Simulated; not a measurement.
C3H as flat sheets of benzene-1,3,5-triyl joined by acetylene, stacked eclipsed (hypothetical; space group P6/mmm, No. 191; C on 6l, C on 6l, H on 6l, C on 6l), at seven volumes, plane-wave PAW r²SCAN+D4, shape and atoms relaxed at each. One row is withheld.

| V (Å³/atom) | P (GPa) | gap on the k-mesh (eV) |
|---|---|---|
| 17.115 | 1.37 | 1.34 |
| 17.680 | ? | ? |
| 18.244 | 0.31 | 1.75 |
| 18.808 | 0.00 | 1.92 |
| 19.372 | -0.20 | 2.07 |
| 19.937 | -0.33 | 2.20 |
| 20.501 | -0.40 | 2.31 |

Problem. Fit the shown pressures and predict the withheld one.

Solution. P = (3/2)B₀(x^(7/2) − x^(5/2))[1 + (3/4)(B′ − 4)(x − 1)] with x = (V₀/V)^(2/3). Least squares on the six rows gives V₀ = 18.813 Å³/atom, B₀ = 8.5 GPa, B′ = 12.46. At V = 17.680, x = 1.0423 and P = 0.76 GPa. The run itself gave 0.75 GPa.

Problem. Do the same for the gap.

Solution. A parabola in y = ln(V/V₀) gives E_g = 1.92 + (5.3)y + (-9)y² eV; at y = -0.0621 that is 1.56 eV. The run gave 1.56 eV.

The cell is a constructed one: sheets built from these molecular units and stacked directly above each other; neither database checked (COD, Materials Project) lists it. Whether it is the stable phase at ambient conditions was not checked. The cell was relaxed with r²SCAN+D4 under the symmetry of its start; its stability against distortions is not shown here.

Potentials: the later of the program's two PAW sets.
